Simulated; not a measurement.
An input for a plane-wave PAW code:

```yaml
crystal:
  lattice:
    - [4.6707737896, 0.0, 0.0]
    - [0.0, 4.6707737896, 0.0]
    - [0.0, 0.0, 9.467108968]
  atoms:
    - { symbol: Bi, position: [0.0, 0.0, 0.0] }
    - { symbol: Bi, position: [0.5, 0.5, 0.0] }
    - { symbol: Te, position: [0.0, 0.5, 0.36865289] }
    - { symbol: Te, position: [0.5, 0.0, 0.63134711] }
    - { symbol: Th, position: [0.0, 0.5, 0.72801971] }
    - { symbol: Th, position: [0.5, 0.0, 0.27198029] }
basis:
  ecutwfc: 420
  ecutrho_ratio: 4
kpoints:
  mp_grid: { grid: [4, 4, 2] }
hamiltonian:
  xc: pbesol
scf:
  occupations: { method: gaussian, width: 0.05 }
output:
  forces: true
  stress: true
  eigenvalues: true
relax:
  f_tol: 0.04
  max_steps: 40
  cell: { stress_tol: 0.4, fix: [volume] }
```

Launched as:
```sh
dft run input.yaml --threads 8 --pin off --max-ram 12288MiB --backend cpu --events-out ev --progress --plain --runs-dir out
```

The chain of runs began from a structure of the Materials Project database, expanded in volume; all values here are this work's own. Such entries can be computed or ordered models and not known phases.

Problem. Before reading the output: what should come out?

Solution. Energy lowered by 3.1 meV/atom, pressure -7.4 GPa, gap on the mesh zero (metallic) (PBEsol, scalar-relativistic).

Problem. About how long does the run take on 8 threads of Arm Neoverse V1, with other jobs on the host, and how much memory does it need?

Solution. About 4.1 s, with a peak of 0.9 GiB.

Output, machine lines left out:

```
Pseudopotentials: kind: paw
Pseudopotential: Bi, paw, valence charge 15, recommended cutoff 420 eV (normal), Bi.paw
Pseudopotential: Te, paw, valence charge 16, recommended cutoff 420 eV (normal), Te.paw
Pseudopotential: Th, paw, valence charge 12, recommended cutoff 420 eV (normal), Th.paw
Crystal: 6 atoms, lattice volume = 206.536 Å³
Basis set: ecut = 420 eV, 4031 PW (Γ), exchange–correlation on 64×64×128 points (8 copies of the dense FFT grid, shifted against one another)
Bands: 52, of which v1, the nominal top of the filled ones, is band 43 counted from 1 (42 counted from 0)
Symmetry: 16 space group operations
Space group: P4/nmm (ITA 129), of the structure as read, at distance tolerance 5.9e-5 Å
k-points: 12 of 32
Initial density: superposition of atomic densities (neutral atoms: chi_scale 0, normalization atom), corrected by the library's trained network
Initial wavefunctions: pseudopotential atomic-orbital guess
Functional: x = pbesol(κ = 0.804, μ = 0.12346), c = pbesol(β = 0.046)
```

```
SCF iter   1: F=—  HF=-64404.176414 eV  |F-HF|=—  |Δ(HF+E_count)|=         —  Δρ=5.49e-3  dr2=7.92e-2
SCF iter   2: F=—  HF=-64404.173691 eV  |F-HF|=—  |Δ(HF+E_count)|=   2.72e-3  Δρ=3.19e-3  dr2=2.74e-2
SCF iter   3: F=—  HF=-64404.173925 eV  |F-HF|=—  |Δ(HF+E_count)|=   2.34e-4  Δρ=5.54e-4  dr2=1.45e-3
SCF iter   4: F=—  HF=-64404.173769 eV  |F-HF|=—  |Δ(HF+E_count)|=   1.56e-4  Δρ=2.19e-4  dr2=3.65e-4
SCF iter   5: F=—  HF=-64404.173700 eV  |F-HF|=—  |Δ(HF+E_count)|=   6.90e-5  Δρ=1.12e-4  dr2=6.17e-5
SCF iter   6: F=—  HF=-64404.173794 eV  |F-HF|=—  |Δ(HF+E_count)|=   9.39e-5  Δρ=3.72e-5  dr2=4.20e-6
SCF iter   7: F=—  HF=-64404.173794 eV  |F-HF|=—  |Δ(HF+E_count)|=   4.61e-7  Δρ=9.16e-6  dr2=5.31e-7
SCF iter   8: F=-64404.173793 eV  HF=-64404.173793 eV  |F-HF|=4.29e-8  |Δ(HF+E_count)|=   4.96e-8  Δρ=2.85e-6  dr2=7.74e-8
SCF 1 converged in 8 iterations: F = -64404.173793 eV  dr2 = 7.74e-8
relax step   1: F+E_penalty+E_count = -64404.17379343 eV  Δ(F+E_penalty+E_count) = +0.000e0 eV  max|allowed force component| = 1.855e-1 eV/Å  Δτ_max = 0.0000 Å  P = -7.285 GPa  Ω = 206.536 Å³  fix = [volume]  reactions: volume -7.285 GPa  (8 SCF iters, dr2 threshold 1.00e-7 eV, accepted)
...
SCF 2 converged in 7 iterations: F = -64404.192244 eV  dr2 = 1.08e-7
...
SCF iter   2: F=—  HF=-64404.192208 eV  |F-HF|=—  |Δ(HF+E_count)|=   1.49e-4  Δρ=4.42e-5  dr2=1.24e-7
SCF iter   3: F=—  HF=-64404.192214 eV  |F-HF|=—  |Δ(HF+E_count)|=   6.77e-6  Δρ=1.39e-6  dr2=5.41e-9
SCF iter   4: F=-64404.192214 eV  HF=-64404.192214 eV  |F-HF|=8.08e-10  |Δ(HF+E_count)|=  2.40e-10  Δρ=7.90e-7  dr2=1.34e-9
SCF 3 converged in 4 iterations: F = -64404.192214 eV  dr2 = 1.34e-9
```

```
SCF converged after 4 iterations
Free energy (F): -64404.192214 eV
E sigma→0 (E₀):  -64404.186298 eV
Entropy (-TS):   -0.011834 eV (-1.972 meV/atom)
Fermi energy:    11.709502 eV
--- Per-component energies (eV) ---
  E_band       = -740.659833
  E_kinetic    = 1408.207125
  E_local      = -6358.724234  (includes V_loc(G=0)·N_el)
  E_nonlocal   = 829.633041
  E_hartree    = 2830.712304
  E_xc         = -1313.520009
  E_vxc        = -845.257522  (∫ρ·V_xc dr)
  E_paw        = -53940.395808  (= ΣΔE_a)
  E_vpaw       = -1435.942190  (= ΣTr[D̂ρ^β])
  E_aug_tail   = -0.001310  (compensation charges beyond the density's cutoff)
  E_ewald      = -7861.295281
  E_core_change = 1.203792  (= ΣΔE_core)
  E_smearing   = -0.011834  (= −TS)
--- Forces (eV/Å), atoms counted from 1 ---
  atom   1  Bi     0.00000000     0.00000000     0.00000000
  atom   2  Bi     0.00000000     0.00000000     0.00000000
  atom   3  Te     0.00000000     0.00000000    -0.02386264
  atom   4  Te     0.00000000     0.00000000     0.02386264
  atom   5  Th     0.00000000     0.00000000     0.02085911
  atom   6  Th     0.00000000     0.00000000    -0.02085911
--- Stress (GPa, compression-positive) ---
       -7.599759       0.000000       0.000000
        0.000000      -7.599759       0.000000
        0.000000       0.000000      -7.087441
  P = ⅓ Tr σ = -7.4290 GPa (-74.290 kbar)
--- Relaxed structure (2 steps of the walk, 2 accepted, 1 SCFs on fresh bases) ---
  F+E_penalty+E_count = -64404.19221450 eV   max|allowed force component| = 2.386e-2 eV/Å   (the final SCF, on the basis selected at the relaxed cell)
  cell:  # Å, volume = 206.5357 Å³
    - [4.64476, 0.0, 0.0]
    - [0.0, 4.64476, 0.0]
    - [0.0, 0.0, 9.57346]
  atoms:
    - { symbol: Bi, position: [0.00000, 0.00000, 0.00000] }
    - { symbol: Bi, position: [0.5, 0.5, 0.00000] }
    - { symbol: Te, position: [0.00000, 0.5, 0.36826] }
    - { symbol: Te, position: [0.5, 0.00000, 0.63174] }
    - { symbol: Th, position: [0.00000, 0.5, 0.72292] }
    - { symbol: Th, position: [0.5, 0.00000, 0.27708] }
```

Scalar-relativistic only: spin–orbit splittings of the heavy atoms' levels are missing. The k-mesh is coarse, so small energy differences aren't converged.
